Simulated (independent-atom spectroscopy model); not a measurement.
Simulated: angle-resolved photoelectron peak ratio of a uniform film on a substrate, with effective attenuation lengths from TPP-2M inelastic mean free paths (nominal band gaps) corrected for elastic scattering by the single-scattering albedo, Dirac-Hartree-Slater cross sections, magic-angle geometry in the dipole approximation. Angles are from the surface normal. Film ZrO₂ (5.18 g/cm³) on Si (2.33 g/cm³), photon energy 1253.6 eV, peaks O 1s (film) and Si 2s (substrate).

Attenuation lengths: 1.29 nm for the film peak in the film, 1.84 nm for the substrate peak in the film and 2.33 nm in the substrate.

**Question.** The model is R = R∞·[1 − exp(−d/(L_f cos θ))]/exp(−d/(L_s cos θ)), with L_f and L_s the lengths of the film and substrate peaks in the film, and R∞ = 1.861 the ratio of the two bulk signals. How thick is the film?

```tsv
emission angle (°)	film/substrate ratio
0	2.39
10	2.44
20	2.59
30	2.89
40	3.42
45	3.83
50	4.41
55	5.27
```

**Answer.** d = 1.3 nm. At normal emission 1 − exp(−d/L_f) = 0.634 and exp(−d/L_s) = 0.494, which gives R ≈ 2.39.
